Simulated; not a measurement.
Ti₂GeC (space group P6_3/mmc)

```
CELL_PARAMETERS angstrom
      3.02966     0.00000     0.00000
     -1.51483     2.62376     0.00000
      0.00000     0.00000    12.76253
ATOMIC_POSITIONS crystal
  Ti 0.66667 0.33333 0.58945
  Ti 0.33333 0.66667 0.41055
  Ti 0.33333 0.66667 0.08945
  Ti 0.66667 0.33333 0.91055
  Ge 0.66667 0.33333 0.25000
  Ge 0.33333 0.66667 0.75000
  C  0.00000 0.00000 0.50000
  C  0.00000 0.00000 0.00000
```

The slice is a (0001) plane (indices of the conventional cell) through the point (0.667, 0.333, 0.911) (fractional), spanned by u = [110] and v = [1 -1 0] in vectors of this cell: u (3.03 Å) and v (5.25 Å, at 90° to u). It covers one period; positions are fractions (u, v).

The numbers are results of LDA (plane waves to 420 eV, PAW, scalar-relativistic), not measurements. k mesh 18×18×4. Near the nuclei the fields are pseudised (PAW); where an atom keeps semicore shells as valence, they peak there. This structure of Ti2GeC comes from the Materials Project and wasn't matched to a measured cell, so whether it has been observed is unchecked. Ti2GeC is run without spin polarisation. Ti2GeC was relaxed with its symmetry unable to fall.

Question: Sketch the electrostatic potential energy of an electron, from the cell's mean on this plane as a map.

Answer: 
```
|xxxx *%* xxx|
|xxx -%@%- xx|
|xx :*@@@*: x|
| .=*%@@@%*=.|
|##%%%###%%%#|
|@@%*=. .=*%@|
|@@*: xxx :*@|
|@%- xxxxx -%|
|%* xxxxxxx *|
|%* xxxxxxx *|
|%* xxxxxxx *|
|@%- xxxxx -%|
|@@*: xxx :*@|
|@@%*=. .=*%@|
|##%%%###%%%#|
| .=*%@@@%*=.|
|xx :*@@@*: x|
|xxx -%@%- xx|
|xxxx *%* xxx|
|xxxx *%* xxx|
```
Scale: ten equal steps from 1.00 (start of ' ') to 9.57 (end of '@'), in the order ' .:-=+*#%@'. Values: electrostatic potential energy of an electron, from the cell's mean, in eV. The map has 12 points along u (one character each, u = 0 at the left) and 20 along v (v = 0 in the bottom row). Points within 0.9 Å of a nucleus are blanked (x), as the pseudised field means little there. Values under 1 eV are set to 1. The zero, the cell's mean, hangs on the PAW cores.
